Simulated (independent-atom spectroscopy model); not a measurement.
Ion backscattering of YB₄

Material: YB₄, density 4.327 g/cm³ (from a DFT-relaxed cell). Simulated ion backscattering from a thin film (Rutherford cross sections with L'Ecuyer screening, mean atomic weights, no energy loss or resonances); ideal resolution, and atoms about as light as the ion give no peak.

Conditions: 2 MeV ⁷Li ions, scattering angle 170°.

| energy (keV) | assignment | relative intensity | kinematic factor | cross section (b/sr) |
| --- | --- | --- | --- | --- |
| 92 | B | 2.3 | 0.0462 | 0.0251 |
| 1461 | Y | 100.0 | 0.7306 | 4.40 |
